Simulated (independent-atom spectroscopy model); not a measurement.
Simulated microprobe data: single-scattering Monte Carlo (8000 tracks, Dirac elastic cross sections, Joy-Luo stopping), k-ratios against notional pure-element standards, absorption on the way out, no fluorescence or Coster-Kronig feeding. H to Be give no line.

Question: At 15 keV and take-off angle 40° a compound of density 7.945 g/cm³ gives the k-ratios La Lα 0.669, Ir Mα 0.240. It holds only these elements. What is its simplest formula?

Answer: The composition follows by iterating the matrix correction: La₃Ir, with mass fractions La 68.4 %, Ir 31.6 %. The matrix corrections, mass fraction over k-ratio, are La 1.02, Ir 1.32; the escaping fractions of the generated X-rays are La 0.90, Ir 0.60.

Run: 0.51 s of CPU time on 1 thread of Intel(R) Xeon(R) Processor @ 2.60GHz (shared host), peak memory 0.87 GiB. The time includes the standards where they had not yet been cached.
